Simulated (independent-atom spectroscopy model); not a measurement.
## X-ray reflectivity of CdTe / MoSe₂ / Si

Model calculation of the specular X-ray reflectivity by Parratt recursion with Névot-Croce roughness and Henke factors; no beam divergence or background; θ is the grazing angle of incidence, not 2θ. Photon energy 8047.8 eV; layers from the top.

| layer | density (g/cm³) | thickness (nm) | roughness of its top (nm) |
| --- | --- | --- | --- |
| CdTe | 5.03 | 2.13 | 0.71 |
| MoSe₂ | 6.36 | 46.7 | 0.41 |
| Si | 2.33 | substrate | 0.91 |

```
θ (°)  log₁₀ R
 0.07    -0.02
 0.09    -0.02
 0.11    -0.03
 0.13    -0.03
 0.15    -0.04
 0.17    -0.04
 0.19    -0.05
 0.21    -0.06
 0.23    -0.07
 0.25    -0.08
 0.27    -0.09
 0.29    -0.11
 0.31    -0.14
 0.33    -0.22
 0.35    -0.64
 0.37    -0.77
 0.39    -1.24
 0.41    -1.04
 0.43    -1.74
 0.45    -1.51
 0.47    -1.45
 0.49    -2.14
 0.51    -2.04
 0.53    -1.76
 0.55    -2.13
 0.57    -2.90
 0.59    -2.20
 0.61    -2.17
 0.63    -2.76
 0.65    -3.13
 0.67    -2.50
 0.69    -2.55
 0.71    -3.26
 0.73    -3.44
 0.75    -2.83
 0.77    -2.89
 0.79    -3.62
 0.81    -3.85
 0.83    -3.16
 0.85    -3.19
 0.87    -3.87
 0.89    -4.32
 0.91    -3.49
 0.93    -3.46
 0.95    -4.05
 0.97    -4.84
 0.99    -3.79
 1.01    -3.71
 1.03    -4.19
 1.05    -5.38
 1.07    -4.08
 1.09    -3.91
 1.11    -4.27
 1.13    -5.51
 1.15    -4.36
 1.17    -4.08
 1.19    -4.30
 1.21    -5.16
 1.23    -4.65
 1.25    -4.25
```

The reflectivity stays below one half from 0.35° on. Away from its ends the grid shows 12 minima deeper than 0.02 in log₁₀ R, and log₁₀ R is -4.2 at 1.25°.
